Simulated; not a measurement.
CaSn₂O₅ — 119Sn Mössbauer parameters

Cell: a computed structure from the Materials Project (it need not be an observed phase).

Space group Cmcm (No. 63); a = 4.0011, b = 10.9183, c = 10.8637 Å.

```
site  Wyckoff  site symmetry       x       y       z
  Ca       4c            m2m  0.5000  0.3074  0.7500
  Sn       8f            m..  0.5000  0.6318  0.5629
  O7       4c            m2m  0.5000  0.3015  0.2500
  O9       8f            m..  0.5000  0.8057  0.0532
 O13       8f            m..  0.5000  0.4526  0.6092
```

One atom of each set is listed; the run and its k-mesh use a cell of 16 atoms with edges of 5.81, 5.81, 10.86 Å.

Computed with an electronic-structure code: DFT, PBE, plane waves and PAW, scalar-relativistic, 420 eV cutoff, Γ-centred 6×6×2 k-points, Fermi–Dirac smearing 0.02 eV.

Isomer shifts (against SnO₂) follow from the electron density at the nucleus, δ = α(ρ − ρ₀), with α = 0.099 mm s⁻¹ a₀³ and ρ₀ = 183191.44 a₀⁻³ from a line fitted to 8 measured compounds at this level of theory (rms miss 0.12 mm/s). ΔE_Q = ½eQV_zz(1 + η²/3)^½ with Q = -0.132 b for the 23.9 keV state.

Task: Where do the absorption lines lie?

Result: Sn (4 atoms a cell): δ = 0.24, |ΔE_Q| = 0.42 mm/s, a doublet at 0.03 and 0.45 mm/s.

Without spin–orbit coupling (the program notes it for Sn) the gradients can shift by some per cent, and by up to a factor of two, as the program warns.

Hardware: 1 thread of Arm Neoverse V2 (aarch64; 8 cores open to the job, memory cap 2.5 GiB, no GPU), a shared host with a load of 0.4 a core. Wall time 44 s, CPU time 44 s, peak memory 0.74 GiB.
